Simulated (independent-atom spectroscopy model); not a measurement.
Simulated ion backscattering from a thin film (Rutherford cross sections with L'Ecuyer screening, mean atomic weights, no energy loss or resonances); ideal resolution, and atoms about as light as the ion give no peak. Conditions: 0.2 MeV ¹H ions, scattering angle 150°.

Q: Which composition gives this spectrum?

```
energy (keV)  relative intensity
       174.0                 5.1
       188.5               100.0
       194.7                93.5
```

In this model the signal per atom, relative to the largest, is 0.0544 for the peak at 174.0, 0.268 for the peak at 188.5, 1.00 for the peak at 194.7.

A. LaAl₃Cu
B. LaAlCu₄
C. La₂Al₇Cu
D. LaAl₂Cu₃

A: B. Assignments: 174.0 Al, 188.5 Cu, 194.7 La. Intensity over signal per atom gives Al 5.1/0.0544 ≈ 93, Cu 100.0/0.268 ≈ 370, La 93.5/1.00 ≈ 93, in the ratio 1 : 4 : 1.
